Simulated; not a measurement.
## Run, TiCo3

The input, for the program (plane waves, PAW):

```yaml
crystal:
  lattice:
    - [3.689894, 0.0, 0.0]
    - [0.0, 3.689894, 0.0]
    - [0.0, 0.0, 3.689894]
  atoms:
    - { symbol: Co, position: [0.0, 0.5, 0.5] }
    - { symbol: Co, position: [0.5, 0.0, 0.5] }
    - { symbol: Co, position: [0.5, 0.5, 0.0] }
    - { symbol: Ti, position: [0.0, 0.0, 0.0] }
  symmetry: { tolerance: 0.0003 }
kpoints:
  mp_grid: { grid: [9, 9, 9], shift: [0, 0, 0] }
  band_path:
    path:
      - [0.0, 0.0, 0.0]
      - [0.0, 0.5, 0.0]
      - [0.5, 0.5, 0.0]
      - [0.0, 0.0, 0.0]
      - [0.5, 0.5, 0.5]
      - [0.0, 0.5, 0.0]
      - [0.5, 0.5, 0.5]
      - [0.5, 0.5, 0.0]
    npoints: 8
magnetization:
  spin_polarized: false
scf:
  occupations: { method: gaussian, width: 0.0201 }
  lower_state_search: "off"
  max_iter: 200
hamiltonian:
  pseudopotentials: { kind: paw }
  xc: r2scan
basis:
  ecutwfc: 500
  fft_grid_basis: typed
output:
  forces: true
  stress: true
  eigenvalues: true
  bader: true
  populations: true
  elf: true
  write_potential: true
  volumetric_format: npy
  dos:
    e_range: [-12, 8]
    de: 0.05
    projected: { site_lists: { Co: [Co], Ti: [Ti] } }
checkpoint:
  read: saved_state
```

The run starts from an earlier solution of this cell. 

Output (shortened):

```
SCF iter   1: F=-17898.7962 eV  Δρ=8.59e-3  dr2=1.72e-2  dr2_τ=4.69e-2
SCF iter   2: F=-17898.7533 eV  Δρ=1.38e-2  dr2=7.07e-2  dr2_τ=2.87e-3  recentre
SCF iter   3: F=-17898.8127 eV  Δρ=4.35e-3  dr2=8.35e-4  dr2_τ=2.67e-3
SCF iter   4: F=-17898.8130 eV  Δρ=1.64e-3  dr2=1.98e-4  dr2_τ=3.92e-4
SCF iter   5: F=-17898.8130 eV  Δρ=7.74e-4  dr2=1.98e-4  dr2_τ=3.20e-6
SCF iter   6: F=-17898.8132 eV  Δρ=7.34e-5  dr2=3.63e-6  dr2_τ=3.12e-7
SCF iter   7: F=-17898.8132 eV  Δρ=1.42e-4  dr2=7.80e-6  dr2_τ=1.19e-7
SCF iter   8: F=-17898.8132 eV  Δρ=6.15e-5  dr2=1.39e-6  dr2_τ=6.46e-8
SCF iter   9: F=-17898.8132 eV  Δρ=3.14e-5  dr2=3.39e-7  dr2_τ=8.66e-9
SCF iter  10: F=-17898.8132 eV  Δρ=2.53e-5  dr2=2.50e-7  dr2_τ=5.03e-9
SCF iter  11: F=-17898.8132 eV  Δρ=1.66e-6  dr2=8.86e-10  dr2_τ=8.29e-11
Free energy (F): -17898.8132 eV
Harris-Foulkes:  -17898.8132 eV  (|F-HF|=4.37e-11)
Internal energy: -17898.8118 eV  (E = F + TS)
E sigma→0 (E₀):  -17898.8125 eV
Entropy (-TS):   -0.0014 eV (-0.341 meV/atom)
Fermi energy:    16.0054 eV
--- Per-component energies (eV) ---
  E_band       = -1036.7647
  E_kinetic    = 1635.0473
  E_local      = -9933.6269  (includes V_loc(G=0)·N_el)
  E_nonlocal   = 1371.4077
  E_hartree    = 4179.4498
  E_xc         = -564.8946
  E_vxc        = -821.5679  (∫ρ·V_xc dr)
  E_paw        = -5625.7873  (= ΣΔE_a)
  E_vpaw       = -1700.3552  (= ΣTr[D̂ρ^β])
  E_aug_tail   = 0.0002  (compensation charges beyond the density's cutoff)
  E_vtau       = 53.4306  (kinetic-family band-sum trace: ∫τ·v_τ [+ j·A + Jᵃ·Aᵃ] dr)
  E_ewald      = -8959.2689
  E_core_change = -1.1391  (= ΣΔE_core)
  E_smearing   = -0.0014  (= −TS)
--- Stress (GPa, compression-positive) ---
      -22.5900       0.0000       0.0000
        0.0000     -22.5900       0.0000
        0.0000       0.0000     -22.5900
  P = ⅓ Tr σ = -22.5900 GPa (-225.900 kbar)
--- Löwdin populations: 4 sites ---
  site symbol       q [e]
     0     Co     16.8064
     1     Co     16.8064
     2     Co     16.8064
     3     Ti     11.7852
  spilling = 0.0126 (of n_electrons = 63.0000)
--- Bader charges: 4 sites ---
  site symbol  charge [e]  shift [e]
     0     Co     -0.4818     0.0017
     1     Co     -0.4818     0.0017
     2     Co     -0.4818     0.0017
     3     Ti      1.4454     0.0051
```

Origin: a known structure type with other elements, at an estimated volume, so it need not be a known compound. Caveats: no spin polarisation, so a magnetic state may lie lower; atoms or cell far from equilibrium.

Run time: the run behind this (4 atoms in its input) took 32 s (wall time) on one thread (processor not recorded). The program was a development build.
